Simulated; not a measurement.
This cell of NiMo₂B₂ (space group Immm) is off equilibrium:

```xyz
5
Lattice="-1.5312 2.1865 3.4066 1.5312 -2.1865 3.4066 1.5312 2.1865 -3.4066" Properties=species:S:1:pos:R:3 pbc="T T T"
Ni     0.0000     0.0000     0.0000
B      0.0000     0.8948     3.4066
B      1.5312     1.2918     0.0000
Mo     0.0000     2.1865     1.3727
Mo     1.5312     0.0000     2.0340
```

Computed with PBEsol (plane waves to 420 eV, PAW, scalar-relativistic). k mesh 13×13×13 (Γ-centred), Fermi-Dirac smearing 0.05 eV. The energy includes the smearing's −TS. Compression counts positive. NiMo2B2 is run without spin polarisation. NiMo2B2 was relaxed with its symmetry unable to fall.

Q: What is the stress tensor (GPa)?

A: 
```
   41.4      0.0      0.0
    0.0     39.3      0.0
    0.0      0.0     39.8
```
The pressure, a third of the trace, is 40.2 GPa.

Q: It is the relaxed cell scaled evenly to V/V₀ = 0.904, atoms relaxed where free. What is its energy relative to the relaxed cell?

A: 111 meV/atom.

(Under strain, the slope of the energy per volume gives the stress and its curvature an elastic modulus.)
